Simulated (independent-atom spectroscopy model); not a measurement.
**PrClO: photoelectron survey**

Material: PrClO, density 5.717 g/cm³ (from a cell in the Crystallography Open Database). Peak areas are calculated for a homogeneous solid (computed cross sections, dipole angular factors, TPP-2M paths, tabulated binding energies of the elements, no chemical shifts). The TPP-2M gap parameter is set to 0, which shortens the paths if the solid is an insulator. At this photon energy non-dipole terms are ignored and TPP-2M is extrapolated. Listed are full shells bound by more than 14 eV, with kinetic energy above 150 eV and area above 1 % of the strongest (a doublet is listed only if both partners pass the cuts on binding and kinetic energy, and then whole if its stronger partner passes 1 %); Auger lines and the 2s levels of N, O and F are left out, and shallow levels are bands in real solids.

Input settings:

```yaml
task: "xps"
elements: ["Pr", "Cl", "O"]
counts: [1, 1, 1]
density: 5.717   # g/cm^3
photon_energy: 2984.3   # eV
source_analyser_angle: 54.7   # deg
valence_electrons: 22
tpp_gap_parameter: 0.0   # eV
```

Conditions: photon energy 2984.3 eV, 54.7° between source and analyser.

```
binding energy (eV)  assignment  relative intensity
               18.0       Cl 3s                 1.1
               22.3       Pr 5p                 5.4
               37.4       Pr 5s                 2.1
              115.1       Pr 4d                35.5
              200.0    Cl 2p3/2                 4.6
              202.0    Cl 2p1/2                 2.4
              217.6    Pr 4p3/2                23.8
              236.3    Pr 4p1/2                12.4
              270.0       Cl 2s                10.0
              304.5       Pr 4s                10.7
              532.0        O 1s                10.5
              928.8    Pr 3d5/2               100.0
              948.3    Pr 3d3/2                70.2
             1242.0    Pr 3p3/2                78.0
             1337.0    Pr 3p1/2                38.0
             1511.0       Pr 3s                25.9
             2822.0       Cl 1s                23.7
```

Question: How do the shares of the listed intensity compare with the atomic fractions?

Answer: Pr: 88.5 % of the intensity, 33.3 % of the atoms; Cl: 9.2 % of the intensity, 33.3 % of the atoms; O: 2.3 % of the intensity, 33.3 % of the atoms. Subshell cross sections and mean free paths differ from peak to peak.
